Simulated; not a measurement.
Input file of a DFT run on Cm2CCl with the program:

```yaml
crystal:
  lattice:
    - [1.9267963186, 1.1124363732, 7.6282242688]
    - [-1.9267963186, 1.1124363732, 7.6282242688]
    - [0.0, -2.2248727465, 7.6282242688]
  atoms:
    - { symbol: Cm, position: [0.2229190767, 0.2229190767, 0.2229190767], spin: 7.23 }
    - { symbol: Cm, position: [0.7770809233, 0.7770809233, 0.7770809233], spin: 7.23 }
    - { symbol: C, position: [0.5, 0.5, 0.5] }
    - { symbol: Cl, position: [0.0, 0.0, 0.0] }
basis:
  ecutwfc: 420
  ecutrho_ratio: 4
kpoints:
  mp_grid: { grid: [6, 6, 6] }
hamiltonian:
  xc: pbesol
scf:
  occupations: { method: gaussian, width: 0.05 }
output:
  forces: true
  stress: true
  eigenvalues: true
  populations: true
magnetization:
  spin_polarized: true
relax:
  f_tol: 0.04
  max_steps: 40
  cell: { stress_tol: 0.4, fix: [volume] }
```

The start was a prototype's sites filled with these elements, not a measured cell.

Question: Before reading the output: what should come out?

Answer: Energy lowered by 3.4 meV/atom, pressure -9.8 GPa, gap on the mesh zero (metallic), site spin moments Cm 6.55; C -0.10 μB (PBEsol, scalar-relativistic).

What the program printed, in part:

```
Pseudopotentials: kind: paw
Pseudopotential: Cm, paw, valence charge 18, recommended cutoff 420 eV (normal), Cm.paw
Pseudopotential: C, paw, valence charge 4, recommended cutoff 420 eV (normal), C.paw
Pseudopotential: Cl, paw, valence charge 7, recommended cutoff 420 eV (normal), Cl.paw
Crystal: 4 atoms, lattice volume = 98.104 Å³
Basis set: ecut = 420 eV, 1933 PW (Γ), FFT grids on a1−a3, a2−a3, a3, exchange–correlation on 54×54×108 points (8 copies of the dense FFT grid, shifted against one another)
Bands: 37, of which v1, the nominal top of the filled ones, is band 24 counted from 1 (23 counted from 0)
Symmetry: 12 space group operations
Space group: R-3m (ITA 166), of the structure as read, at distance tolerance 4.6e-5 Å
Magnetic group: BNS 166.97 (UNI 1327), of the structure as read, at distance tolerance 4.6e-5 Å
k-points: 32 of 216
Initial density: superposition of atomic densities (chi_scale 0.1, normalization cell, long waves kept (reshape's long-wave potential 0.75 eV rms))
Starting moments: Σ|m| = 14.46 μB on 2 of 4 sites
Initial wavefunctions: pseudopotential atomic-orbital guess
Functional: x = pbesol(κ = 0.804, μ = 0.12346), c = pbesol(β = 0.046)
```

```
SCF iter   1: F=—  HF=-33317.930512 eV  |F-HF|=—  |Δ(HF+E_count)|=         —  Δρ=1.04e-1 (↑9.38e-2 ↓1.04e-1)  dr2=2.45e2  dr2_m=1.80e-1  M=13.214 μB ∫|m|=13.426 μB  β_m=0.30  ethr=3.10e-3  ⟨swp⟩=6.0  Hψ=9583  notcnv=0
Mixer restart at iter 1: flushing history
SCF iter   2: F=—  HF=-33303.506358 eV  |F-HF|=—  |Δ(HF+E_count)|=    1.44e1  Δρ=3.94e-2 (↑3.72e-2 ↓3.94e-2)  dr2=4.95e1  dr2_m=2.70e-2  M=13.517 μB ∫|m|=13.677 μB  β_m=0.39  ethr=3.10e-3  ⟨swp⟩=3.2  Hψ=5152  notcnv=0  defer=216
SCF iter   3: F=—  HF=-33300.234922 eV  |F-HF|=—  |Δ(HF+E_count)|=    3.27e0  Δρ=1.89e-2 (↑1.79e-2 ↓1.89e-2)  dr2=7.30e0  dr2_m=7.21e-3  M=13.500 μB ∫|m|=13.662 μB  β_m=0.68  ethr=3.10e-3  ⟨swp⟩=2.9  Hψ=4726  notcnv=0  defer=211
SCF iter   4: F=—  HF=-33298.645394 eV  |F-HF|=—  |Δ(HF+E_count)|=    1.59e0  Δρ=1.85e-2 (↑1.85e-2 ↓1.57e-2)  dr2=2.42e0  dr2_m=1.27e-2  M=13.580 μB ∫|m|=13.723 μB  β_m=0.63  ethr=3.10e-3  ⟨swp⟩=3.9  Hψ=5209  notcnv=0  defer=187
SCF iter   5: F=—  HF=-33298.336572 eV  |F-HF|=—  |Δ(HF+E_count)|=   3.09e-1  Δρ=8.91e-3 (↑8.91e-3 ↓7.06e-3)  dr2=1.12e0  dr2_m=7.49e-3  M=13.780 μB ∫|m|=13.916 μB  β_m=0.81  ethr=3.10e-3  ⟨swp⟩=2.2  Hψ=4001  notcnv=0  defer=185
SCF iter   6: F=—  HF=-33298.158797 eV  |F-HF|=—  |Δ(HF+E_count)|=   1.78e-1  Δρ=4.46e-3 (↑4.46e-3 ↓3.78e-3)  dr2=3.56e-1  dr2_m=2.94e-3  M=14.174 μB ∫|m|=14.333 μB  β_m=0.88  ethr=2.39e-3  ⟨swp⟩=2.3  Hψ=3413  notcnv=0  defer=185
SCF iter   7: F=—  HF=-33298.106435 eV  |F-HF|=—  |Δ(HF+E_count)|=   5.24e-2  Δρ=3.02e-3 (↑3.02e-3 ↓2.47e-3)  dr2=6.80e-2  dr2_m=3.22e-3  M=14.494 μB ∫|m|=14.681 μB  β_m=0.94  ethr=7.58e-4  ⟨swp⟩=3.1  Hψ=3983  notcnv=0  defer=186
SCF iter   8: F=—  HF=-33298.086606 eV  |F-HF|=—  |Δ(HF+E_count)|=         —  Δρ=2.46e-3 (↑1.74e-3 ↓2.46e-3)  dr2=1.38e-2  dr2_m=2.87e-3  M=14.510 μB ∫|m|=14.771 μB  β_m=0.94  ethr=1.45e-4  ⟨swp⟩=2.7  Hψ=3890  notcnv=0  defer=183
Mixer restart at iter 8: flushing history
...
SCF 1 converged in 16 iterations: F = -33298.092069 eV  dr2 = 1.60e-8
SCF 2 converged in 10 iterations: F = -33297.885829 eV  dr2 = 1.08e-7
SCF 3 converged in 13 iterations: F = -33298.105655 eV  dr2 = 7.12e-11
...
SCF iter   1: F=—  HF=-33298.105648 eV  |F-HF|=—  |Δ(HF+E_count)|=         —  Δρ=1.43e-6 (↑1.43e-6 ↓1.20e-6)  dr2=6.35e-10  dr2_m=7.50e-10  M=14.509 μB ∫|m|=14.748 μB  β_m=0.65  ethr=2.35e-8  ⟨swp⟩=4.1  Hψ=15994  notcnv=0
SCF iter   2: F=—  HF=-33298.105646 eV  |F-HF|=—  |Δ(HF+E_count)|=   1.52e-6  Δρ=5.86e-7 (↑5.86e-7 ↓5.07e-7)  dr2=1.46e-10  dr2_m=1.29e-10  M=14.509 μB ∫|m|=14.748 μB  β_m=0.65  ethr=1.35e-12  ⟨swp⟩=2.8  Hψ=4332  notcnv=0
SCF iter   3: F=-33298.105646 eV  HF=-33298.105646 eV  |F-HF|=0.00e0  |Δ(HF+E_count)|=  4.73e-10  Δρ=1.08e-7 (↑9.59e-8 ↓1.08e-7)  dr2=2.23e-11  dr2_m=3.42e-12  M=14.509 μB ∫|m|=14.748 μB  ethr=1.00e-12  ⟨swp⟩=2.1  Hψ=7464  notcnv=0
SCF 4 converged in 3 iterations: F = -33298.105646 eV  dr2 = 2.23e-11
```

```
SCF converged after 3 iterations
Magnetization: 14.5091 μB (30.7546 up, 16.2454 down)
Absolute magnetization: 14.7485 μB (∫|ρ↑−ρ↓|, with the PAW one-centre terms)
Per-site moments (μB) at R_I (Å): [(6.55117, 1.06766), (6.55117, 1.06766), (-0.10340, 1.06766), (0.01018, 1.37761)]
Free energy (F): -33298.105646 eV
E sigma→0 (E₀):  -33298.103098 eV
Entropy (-TS):   -0.005097 eV (-1.274 meV/atom)
Fermi energy:    11.561261 eV
--- Forces (eV/Å), atoms counted from 1 ---
  atom   1  Cm     0.00000000     0.00000000    -0.03312681
  atom   2  Cm     0.00000000     0.00000000     0.03312681
  atom   3  C      0.00000000     0.00000000     0.00000000
  atom   4  Cl     0.00000000     0.00000000     0.00000000
--- Stress (GPa, compression-positive) ---
       -9.660505       0.000000       0.000000
        0.000000      -9.660505       0.000000
        0.000000       0.000000     -10.064308
  P = ⅓ Tr σ = -9.7951 GPa (-97.951 kbar)
--- Band table (eV; the first three rows and the last of 64) ---
  k-point 0 ↑: bands = ["-40.4979", "-40.4573", "-10.9314", "-10.2803", "-10.2803", "-10.2244", "-10.1535", "-10.1535", "-5.1841", "1.8653", "5.3697", "7.3176", "7.3176", "7.5020", "7.8373", "7.8373", "8.1086", "8.1686", "8.2887", "8.2887", "8.4043", "8.5203", "8.5203", "8.5656", "8.5656", "8.6270", "8.6521", "8.8210", "10.0404", "10.0404", "11.4835", "12.6023", "12.6023", "12.9928", "14.4243", "14.4243", "14.9805"]
  k-point 1 ↑: bands = ["-40.4925", "-40.4567", "-10.8951", "-10.4558", "-10.3272", "-10.2579", "-10.1866", "-10.1613", "-5.1208", "2.0752", "5.5737", "6.8116", "7.2287", "7.6109", "7.7911", "7.8956", "8.2051", "8.2420", "8.3074", "8.3139", "8.4201", "8.4916", "8.4957", "8.5329", "8.5480", "8.5747", "8.6268", "9.0602", "9.4226", "10.1348", "11.8114", "12.3394", "13.1330", "13.2487", "13.9003", "14.4059", "14.9971"]
  k-point 2 ↑: bands = ["-40.4802", "-40.4568", "-10.8576", "-10.7111", "-10.4097", "-10.3893", "-10.2227", "-10.1868", "-5.0008", "2.4205", "5.8311", "6.0041", "7.0583", "7.5407", "8.0265", "8.1753", "8.2940", "8.3255", "8.3611", "8.3866", "8.3914", "8.4414", "8.4866", "8.4943", "8.5228", "8.5522", "8.6378", "8.9582", "9.7025", "10.1352", "10.8948", "12.4558", "13.3030", "14.2224", "14.3440", "15.1905", "15.4908"]
  k-point 31 ↓: bands = ["-36.8028", "-36.7525", "-8.3211", "-7.5673", "-7.5099", "-7.5099", "-7.3687", "-7.3687", "-5.0718", "2.0174", "6.0055", "7.4129", "7.4129", "7.7843", "9.2944", "9.2944", "11.6755", "11.7213", "11.8839", "12.0058", "12.0058", "12.0754", "12.3962", "12.3962", "12.4338", "12.4338", "12.4941", "12.4941", "12.5501", "12.5859", "13.3161", "14.1579", "14.1581", "14.1581", "15.1642", "16.1698", "16.3838"]
--- Relaxed structure (3 steps of the walk, 2 accepted, 1 SCFs on fresh bases) ---
  F+E_penalty+E_count = -33298.10564648 eV   max|allowed force component| = 3.313e-2 eV/Å   (the final SCF, on the basis selected at the relaxed cell)
  cell:  # Å, volume = 98.1038 Å³
    - [1.92777, 1.11300, 7.62054]
    - [-1.92777, 1.11300, 7.62054]
    - [0.00000, -2.22599, 7.62054]
  atoms:
    - { symbol: Cm, position: [0.22443, 0.22443, 0.22443] }
    - { symbol: Cm, position: [0.77557, 0.77557, 0.77557] }
    - { symbol: C, position: [0.5, 0.5, 0.50000] }
    - { symbol: Cl, position: [0.00000, 0.00000, 0.00000] }
--- Löwdin populations: 4 sites ---
  site symbol       q [e]    m [muB]
     0     Cm     17.5492     7.3281
     1     Cm     17.5492     7.3281
     2      C      4.5311    -0.1586
     3     Cl      7.2923    -0.0045
```

Total energies depend on the potentials used, so only differences within one code and one set of settings carry meaning.

Without a U the 5f levels of Cm lie too near the Fermi level, so their share of the states there, and what hangs on it, is overstated. For elements this heavy, spin–orbit coupling would shift levels and gaps; it isn't included here. Site moments are of spin, integrated over atomic spheres. No antiparallel order was tried. The k-mesh is coarse, so small energy differences aren't converged.

The PBEsol fixed-volume relaxation behind this (4 atoms in its input) took 26 s (wall time) on 4 threads (processor not recorded). The program was a development build.
